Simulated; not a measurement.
**Energy landscape near a Ca3Pb structure**

The calculation used DFT PBEsol, scalar-relativistic, plane waves, PAW.

Plane waves to 420 eV, a k mesh through Γ of 8×8×8 on the computed 4-atom cell and Gaussian smearing (0.10 eV); no spin polarisation.

Reference cell:

```
CELL_PARAMETERS angstrom
5.04986 0.00000 0.00000
0.00000 5.04986 0.00000
0.00000 0.00000 5.04986
ATOMIC_POSITIONS crystal
Ca 0.00000 0.50000 0.50000
Ca 0.50000 0.50000 0.00000
Ca 0.50000 0.00000 0.50000
Pb 0.00000 0.00000 0.00000
```

Each variant moves atoms of this cell by the vectors given, if any (Å), and then applies a symmetric strain (tensor components, Cartesian axes). The reference cell isn't relaxed at this level. Energies are per atom at zero smearing, counted from the lowest variant. Pressure is positive in compression.

1. strain (xx yy zz yz xz xy, %) -2.71 6.29 -2.71 0.00 0.00 0.00; moves: Ca1 (0.000, 0.018, 0.000); Ca2 (0.000, 0.018, 0.000); Ca3 (0.000, -0.052, 0.000); Pb4 (0.000, 0.017, 0.000)
2. strain (xx yy zz yz xz xy, %) 3.42 1.92 3.42 0.00 0.00 0.00; moves: Ca1 (0.000, -0.060, 0.000); Ca2 (0.000, -0.060, 0.000); Ca3 (0.000, 0.061, 0.000); Pb4 (0.000, 0.059, 0.000)
3. no strain; moves: Ca3 (0.028, 0.032, -0.015)
4. strain (xx yy zz yz xz xy, %) -1.15 -1.15 -1.15 0.00 0.00 0.00
5. strain (xx yy zz yz xz xy, %) -4.92 -4.92 4.08 0.00 0.00 0.00; moves: Ca1 (0.000, 0.000, 0.042); Ca3 (0.000, 0.000, -0.042)

Task: Order the variants by energy, lowest first.

Result: 4 (0.0 meV/atom), 3 (4.2 meV/atom), 5 (26.6 meV/atom), 1 (27.9 meV/atom), 2 (45.3 meV/atom).

Task: Order them by pressure, highest first.

Result: 5 (1.01 GPa), 4 (0.02 GPa), 1 (-0.91 GPa), 3 (-0.93 GPa), 2 (-2.65 GPa).

Spin–orbit coupling is left out, which can shift energies with elements as heavy as these.

Time and hardware: 5 timed runs behind this (PBEsol single point; inputs of 4 atoms) took 4.7 to 54 s of wall time each (median 15 s), on one thread (processor not recorded). Launch command: `dft run input.yaml --threads 1 --pin off --max-ram 1331MiB --backend cpu --events-out ev --progress --plain --runs-dir out`. The program was a development build.
